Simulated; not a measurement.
Input file for the program:

Input:
```yaml
crystal:
  lattice:
    - [-1.8867859875, 1.8867859875, 3.3773019779]
    - [1.8867859875, -1.8867859875, 3.3773019779]
    - [1.8867859875, 1.8867859875, -3.3773019779]
  atoms:
    - { symbol: Ba, position: [0.0, 0.0, 0.0] }
    - { symbol: O, position: [0.3912437811, 0.3912437811, 0.0] }
    - { symbol: O, position: [0.6087562189, 0.6087562189, 0.0] }
kpoints:
  mp_grid: { grid: [10, 10, 10] }
hamiltonian:
  xc: pbesol
  pseudopotentials: { kind: paw }
scf:
  occupations: { method: fixed }
dielectric: {}
```

Output (shortened):

```
Pseudopotential: Ba, paw, valence charge 10
Pseudopotential: O, paw, valence charge 6
Functional definition: PBEsol
Crystal: 3 atoms, lattice volume = 48.092 Å³
Basis set: ecut = 420 eV, 919 PW (Γ), exchange–correlation on 60×60×60 points (8 copies of the dense FFT grid, shifted against one another)
Bands: 15, of which v1, the nominal top of the filled ones, is band 11 counted from 1 (10 counted from 0)
Symmetry: 16 space group operations
k-points: 282 of 1000 (irreducible under 2 space group operations, time reversal used)
SCF iter   1: F=—  HF=-6985.155324 eV  |F-HF|=—  |Δ(HF+E_count)|=         —  Δρ=1.46e-2  dr2=8.31e-2  ethr=1.77e-3  ⟨swp⟩=4.2  Hψ=22560  notcnv=0  defer=419
preconditioner: auto → none
SCF iter   2: F=—  HF=-6985.139480 eV  |F-HF|=—  |Δ(HF+E_count)|=   1.58e-2  Δρ=7.39e-3  dr2=2.37e-2  ethr=3.78e-4  ⟨swp⟩=3.0  Hψ=10100  notcnv=0  defer=550
SCF iter   3: F=—  HF=-6985.132979 eV  |F-HF|=—  |Δ(HF+E_count)|=   6.50e-3  Δρ=1.42e-3  dr2=5.79e-4  ethr=1.08e-4  ⟨swp⟩=3.0  Hψ=6664  notcnv=0  defer=563
SCF iter   4: F=—  HF=-6985.133243 eV  |F-HF|=—  |Δ(HF+E_count)|=   2.64e-4  Δρ=3.05e-4  dr2=1.88e-5  ethr=2.63e-6  ⟨swp⟩=3.0  Hψ=7867  notcnv=0  defer=564
SCF iter   5: F=—  HF=-6985.133258 eV  |F-HF|=—  |Δ(HF+E_count)|=   1.55e-5  Δρ=3.84e-5  dr2=6.50e-7  ethr=8.53e-8  ⟨swp⟩=2.0  Hψ=5772  notcnv=0  defer=491
SCF iter   6: F=—  HF=-6985.133259 eV  |F-HF|=—  |Δ(HF+E_count)|=   2.94e-7  Δρ=6.84e-6  dr2=2.07e-8  ethr=2.95e-9  ⟨swp⟩=2.0  Hψ=5698  notcnv=0  defer=332
SCF iter   7: F=—  HF=-6985.133259 eV  |F-HF|=—  |Δ(HF+E_count)|=   1.20e-8  Δρ=1.81e-6  dr2=1.01e-9  ethr=9.41e-11  ⟨swp⟩=2.0  Hψ=6918  notcnv=0  defer=334
SCF iter   8: F=-6985.133259 eV  HF=-6985.133259 eV  |F-HF|=1.64e-11  |Δ(HF+E_count)|=  3.45e-10  Δρ=1.70e-7  dr2=1.04e-11  ethr=1.00e-12  ⟨swp⟩=5.8  Hψ=22393  notcnv=0
SCF 1 converged in 8 iterations: F = -6985.133259 eV  dr2 = 1.04e-11
NSCF: frozen V_eff on 3 k-points
DFPT response loops at Γ: preconditioner auto → none (the input reference at scf.mixing.eps_inf says where Resta's filter doesn't serve); β = 0.50 …
SCF converged after 8 iterations
Free energy (F): -6985.133259 eV
Harris-Foulkes:  -6985.133259 eV  (|F-HF|=1.64e-11)
Internal energy: -6985.133259 eV  (E = F + TS)
E sigma→0 (E₀):  -6985.133259 eV
Fermi energy:    8.893071 eV
--- Per-component energies (eV) ---
  E_band       = -24.364960
  E_kinetic    = 518.069387
  E_local      = -943.977314  (includes V_loc(G=0)·N_el)
  E_nonlocal   = 155.348010
  E_hartree    = 338.566311
  E_xc         = -313.778679
  E_vxc        = -324.151762  (∫ρ·V_xc dr)
  E_paw        = -5443.874028  (= ΣΔE_a)
  E_vpaw       = -106.790772  (= ΣTr[D̂ρ^β])
  E_aug_tail   = 0.004798  (compensation charges beyond the density's cutoff)
  E_ewald      = -1295.713753
  E_core_change = 0.222009  (= ΣΔE_core)
  E_smearing   =  0.000000  (= −TS)
  E_closure    =  0.000000  (closes the sum)
  Σ components = -6985.133259   (vs F -6985.133259, Δ=0.00e0)
  [band-id]    e_kinetic+e_local+e_nonlocal+2·e_hartree+e_vxc+e_vpaw+e_augmentation_tail = -24.365030   (vs E_band -24.364960, Δ=-7.03e-5)
--- Band table (eV; the first three rows and the last of 282) ---
  k-point 0: bands = ["-17.2534", "-11.9050", "-5.3771", "-1.9094", "-1.9094", "-1.9013", "2.4163", "5.2711", "5.2711", "7.6865", "7.6865", "12.1544", "13.5784", "14.1603", "16.1841"]
  k-point 1: bands = ["-17.2050", "-11.9735", "-5.4105", "-2.0170", "-1.8997", "-1.8160", "2.4672", "4.8027", "5.2956", "7.5546", "7.8975", "12.6052", "14.1216", "14.1273", "15.8830"]
  k-point 2: bands = ["-17.0816", "-12.1150", "-5.5091", "-2.2856", "-1.8578", "-1.8275", "2.6110", "4.2186", "5.3822", "7.2337", "8.3625", "13.8403", "14.0414", "14.9868", "15.5613"]
  k-point 281: bands = ["-17.0333", "-12.0548", "-6.6347", "-2.2059", "-2.2059", "-1.1100", "3.4322", "5.3250", "5.3250", "8.8931", "8.8931", "10.9574", "13.3275", "14.9006", "16.9747"]
--- Dielectric response (ions clamped): 2 representative field directions + reference, on 282 of 1000 k-points (Σ response iterations 15) ---
  ε∞ (high-frequency dielectric tensor):
        3.587249     0.000000     0.000000
        0.000000     3.587249     0.000000
        0.000000     0.000000     3.847290
  Born effective charges Z* (e; rows j = field, columns β = displacement):
    site 0:
         2.94948    0.00000    0.00000
         0.00000    2.94948    0.00000
         0.00000    0.00000    2.85815
    site 1:
        -1.47474    0.00000    0.00000
         0.00000   -1.47474    0.00000
         0.00000    0.00000   -1.42907
    site 2:
        -1.47474    0.00000    0.00000
         0.00000   -1.47474    0.00000
         0.00000    0.00000   -1.42907
  Z* charge neutrality: 5.921e-5 e pre-enforcement
  k-mesh period / interband length: 43.0 Å / 1.29 Å = 33.40 at k = (0.0000, -0.5000, -0.5000), direct gap 3.599 eV — 14 or more, which is no proof of convergence
```

Cost: roughly 70 core-seconds on shared cores.

Space group I4/mmm (MoSi2 or CaC2 type). The first step of the workflow began from a Materials Project structure, measured or hypothetical; the Crystallography Open Database files this formula in space group No. 139, but the cells were not matched. Its standing as an ambient phase is unchecked. The PBEsol relaxation kept the symmetry of its start; its stability against distortions is not shown here. Spin–orbit coupling is left out wherever it is not named.

Potentials: the later of the program's two PAW sets.

The program is a plane-wave DFT code.
